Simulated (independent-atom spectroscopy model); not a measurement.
Simulated ion backscattering from a thin film (Rutherford cross sections with L'Ecuyer screening, mean atomic weights, no energy loss or resonances); ideal resolution, and atoms about as light as the ion give no peak. Conditions: 0.2 MeV ¹H ions, scattering angle 170°.

Q: Which composition gives this spectrum?

```tsv
energy (keV)	relative intensity
186.8	6.8
188.9	100.0
194.4	58.4
```

In this model the signal per atom, relative to the largest, is 0.234 for the peak at 186.8, 0.285 for the peak at 188.9, 1.00 for the peak at 194.4.

A. Pr₃Ga₂Ni₂
B. PrGa₂Ni
C. Pr₂Ga₁₂Ni
D. Pr₃Ga₂Ni₆

A: C. Assignments: 186.8 Ni, 188.9 Ga, 194.4 Pr. Intensity over signal per atom gives Ni 6.8/0.234 ≈ 29, Ga 100.0/0.285 ≈ 350, Pr 58.4/1.00 ≈ 58, in the ratio 1 : 12 : 2.
